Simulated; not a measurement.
Ru (fcc (Cu type)), relaxed with PBEsol (plane waves, PAW): a = 3.768 Å, b = 3.768 Å, c = 3.768 Å, α = 90.00°, β = 90.00°, γ = 90.00°.

| Property | Result |
|---|---|
| B₀ by P(V) fit (GPa) | 341 |
| K_Hill (GPa) | 341 |
| G_Hill (GPa) | 206 |
| Θ_D (K) | 564 |

Problem. The same phase is relaxed and computed with r²SCAN+D4 in the same code. What are the cell and these values now?

Solution. a = b = c = 3.778 Å, α = β = γ = 90.00°.

B₀ by P(V) fit (GPa): 337
K_Hill (GPa): 338
G_Hill (GPa): 203
Θ_D (K): 561

Not the usual ambient phase: Ru, fcc (Cu type). All cells were relaxed under the symmetry of their starts (and spin orders); stability against distortions was not tested throughout. Rows with no word on spin ran without spin polarisation. Spin–orbit coupling is left out wherever it is not named.

Potentials: the later of the program's two PAW sets.

The program is a plane-wave DFT code.
